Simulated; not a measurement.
Zr6Te2Pt in space group P-62m (No. 189; Zr on 3g, Zr on 3f, Te on 2d, Pt on 1a), the unnamed program at the PBE level (PAW), all energies at zero smearing, with the estimated change up to a 700 eV cutoff added, with one set of potentials and settings (totals compare only within such a set). Cell of 9 atoms (6 Zr, 2 Te, 1 Pt): -51592.461 eV.

| element | reference phase | E (eV/atom) |
|---|---|---|
| Zr | P6_3/mmc, 2 atoms in the cell | -4183.8362 |
| Te | P3_221, 3 atoms in the cell | -6979.9590 |
| Pt | Fm-3m, 1 atoms in the cell | -12523.0127 |

Formation energy per atom, worked out: (-51592.461 − 6×(-4183.8362) − 2×(-6979.9590) − 1×(-12523.0127))/9 = -0.724 eV/atom (-70 kJ per mol of atoms), at 0 K, without zero-point energy or fitted corrections.

The first step of the workflow began from a Materials Project structure, measured or hypothetical; the Crystallography Open Database copy checked does not list it. Its standing as an ambient phase is unchecked. The cell was relaxed with PBE under the symmetry of its start; whether a distortion lowers the energy is not shown. No spin polarisation was allowed. The references are the lowest solids computed at this level, not always the standard phases. Scalar-relativistic: spin–orbit coupling is off unless named, which matters more the heavier the elements.

Potentials: the later of the program's two PAW sets.
